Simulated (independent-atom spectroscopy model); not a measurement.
**Simulated characterisation of In₂O₃**

Density 7.18 g/cm³ (nominal value); formula mass 278 g/mol; mass fractions In 82.7 %, O 17.3 %.

**X-ray fluorescence.** Simulated primary fluorescence of a thick homogeneous sample (Sherman equation, xraylib cascade cross sections); no secondary enhancement or detector response. Only a fixed set of main lines is modelled (Kα, Kβ; from Sc Lℓ, Lη, Lα, Lβ1-4,6,15, Lγ1-3; from Gd Mα and Mβ, which are rough), and Siegbahn partners within 80 eV are merged at their weighted mean. Lines under 1 keV or 0.3 % are left out.

Conditions: 59.54 keV photons, incidence 60°, take-off 40° from the surface.

```tsv
energy (keV)	assignment	relative intensity	depth (μm)
24.002	In Kα2	52.4	62
24.210	In Kα1	100.0	63
27.263	In Kβ1,3	34.6	79
27.863	In Kβ2	6.6	82
```

The depth is the 1/e sampling depth of each line in this geometry.

**Photoelectron survey.** Peak areas are calculated for a homogeneous solid (computed cross sections, dipole angular factors, TPP-2M paths, tabulated binding energies of the elements, no chemical shifts). The TPP-2M gap parameter is 2.9 eV. Listed are full shells bound by more than 14 eV, with kinetic energy above 150 eV and area above 1 % of the strongest (a doublet is listed only if both partners pass the cuts on binding and kinetic energy, and then whole if its stronger partner passes 1 %); Auger lines and the 2s levels of N, O and F are left out, and shallow levels are bands in real solids.

Conditions: photon energy 1486.7 eV, 90° between source and analyser.

| binding energy (eV) | assignment | relative intensity |
| --- | --- | --- |
| 16.9 | In 4d5/2 | 13.4 |
| 17.7 | In 4d3/2 | 9.4 |
| 73.5 | In 4p | 25.7 |
| 122.9 | In 4s | 8.0 |
| 443.9 | In 3d5/2 | 100.0 |
| 451.4 | In 3d3/2 | 68.9 |
| 532.0 | O 1s | 35.9 |
| 665.3 | In 3p3/2 | 61.9 |
| 703.2 | In 3p1/2 | 29.3 |
| 827.2 | In 3s | 20.4 |

**Electron-excited X-ray lines.** Calculated thin-foil intensities (RBEB ionisation, xraylib yields and rates) for an ideal detector. Only a fixed set of main lines is modelled (Kα, Kβ; from Sc Lℓ, Lη, Lα, Lβ1-4,6,15, Lγ1-3; from Gd Mα and Mβ, which are rough), and Siegbahn partners within 80 eV are merged at their weighted mean. Lines under 0.5 % are left out.

Conditions: 80 keV beam, spectrum up to 10 keV.

```tsv
energy (keV)	assignment	relative intensity
0.525	O Kα1,2	84.5
2.905	In Lℓ	3.7
3.112	In Lη	1.1
3.286	In Lα1,2	100.0
3.487	In Lβ1	39.0
3.559	In Lβ3,4	10.0
3.608	In Lβ6	0.74
3.714	In Lβ2,15	11.0
3.922	In Lγ1	4.4
4.160	In Lγ2,3	1.9
```

**Core-loss edges.** Simulated for a thin specimen: atoms × partial cross section (first Born approximation, Dirac-Hartree-Slater continuum), single scattering, no white lines or giant resonances. Listed are K, p, d and f edges from 35 to 3200 eV; where a pair is split by more than 0.35 of the window only the lower edge is given, and overlap of windows is ignored.

Conditions: 300 keV beam, collection semi-angle 20 mrad, window 100 eV.

```
edge (eV)  assignment  relative intensity  cross section (b)
       74     In N2,3               100.0              34600
      444     In M4,5                34.0              11800
      532         O K                 7.0               1610
      665       In M3                 2.9               1010
```

**Electron mean free paths.** Computed with TPP-2M (inelastic) and free-atom Dirac partial waves (elastic, transport); the effective attenuation length for overlayers is L = λ(1 − 0.738 ω) with albedo ω = λ/(λ + λ_tr). The TPP-2M gap parameter is 2.9 eV. Both formulas are extrapolated above 2 keV.

TPP-2M valence count per formula unit: 24; free-electron plasmon energy 22.7 eV.

| energy (eV) | inelastic λ (nm) | elastic (nm) | transport (nm) | albedo | attenuation length (nm) |
| --- | --- | --- | --- | --- | --- |
| 279 | 0.762 | 0.489 | 1.43 | 0.347 | 0.566 |
| 300 | 0.795 | 0.504 | 1.50 | 0.346 | 0.592 |
| 500 | 1.11 | 0.657 | 2.36 | 0.320 | 0.845 |
| 700 | 1.40 | 0.790 | 3.34 | 0.296 | 1.10 |
| 1200 | 2.09 | 1.07 | 6.30 | 0.249 | 1.71 |
| 4850 | 6.38 | 2.47 | 42.4 | 0.131 | 5.77 |
| 5000 | 6.54 | 2.52 | 44.3 | 0.129 | 5.92 |
| 10000 | 11.7 | 3.97 | 126 | 0.085 | 11.0 |

**Core-loss edges.** Simulated for a thin specimen: atoms × partial cross section (first Born approximation, Dirac-Hartree-Slater continuum), single scattering, no white lines or giant resonances. Listed are K, p, d and f edges from 35 to 3200 eV; where a pair is split by more than 0.35 of the window only the lower edge is given, and overlap of windows is ignored.

Conditions: 300 keV beam, collection semi-angle 10 mrad, window 100 eV.

| edge (eV) | assignment | relative intensity | cross section (b) |
| --- | --- | --- | --- |
| 74 | In N2,3 | 100.0 | 24200 |
| 444 | In M4,5 | 40.8 | 9850 |
| 532 | O K | 8.0 | 1290 |
| 665 | In M3 | 3.1 | 740 |

**X-ray fluorescence.** Calculated with the Sherman equation for a thick sample under monochromatic light: primary fluorescence only, ideal detector. Only a fixed set of main lines is modelled (Kα, Kβ; from Sc Lℓ, Lη, Lα, Lβ1-4,6,15, Lγ1-3; from Gd Mα and Mβ, which are rough), and Siegbahn partners within 80 eV are merged at their weighted mean. Lines under 1 keV or 0.3 % are left out.

Conditions: 30 keV photons, incidence 60°, take-off 40° from the surface.

```tsv
energy (keV)	assignment	relative intensity	depth (μm)
3.286	In Lα1,2	0.68	2.1
3.487	In Lβ1	0.37	2.4
24.002	In Kα2	53.0	26
24.210	In Kα1	100.0	26
27.263	In Kβ1,3	30.3	28
27.863	In Kβ2	5.6	29
```

The depth is the 1/e sampling depth of each line in this geometry.

**Photoelectron survey.** Simulated survey. Each area is atoms × Dirac-Hartree-Slater cross section × dipole angular factor (unpolarised light) × TPP-2M mean free path, with flat transmission and tabulated elemental binding energies, so there are no chemical shifts. The TPP-2M gap parameter is 2.9 eV. At this photon energy non-dipole terms are ignored and TPP-2M is extrapolated. Listed are full shells bound by more than 14 eV, with kinetic energy above 150 eV and area above 1 % of the strongest (a doublet is listed only if both partners pass the cuts on binding and kinetic energy, and then whole if its stronger partner passes 1 %); Auger lines and the 2s levels of N, O and F are left out, and shallow levels are bands in real solids.

Conditions: photon energy 9251.7 eV, 54.7° between source and analyser.

| binding energy (eV) | assignment | relative intensity |
| --- | --- | --- |
| 73.5 | In 4p | 6.6 |
| 122.9 | In 4s | 4.1 |
| 443.9 | In 3d5/2 | 4.9 |
| 451.4 | In 3d3/2 | 3.6 |
| 532.0 | O 1s | 3.6 |
| 665.3 | In 3p3/2 | 22.8 |
| 703.2 | In 3p1/2 | 13.1 |
| 827.2 | In 3s | 19.1 |
| 3730.0 | In 2p3/2 | 100.0 |
| 3938.0 | In 2p1/2 | 56.6 |
| 4238.0 | In 2s | 62.6 |
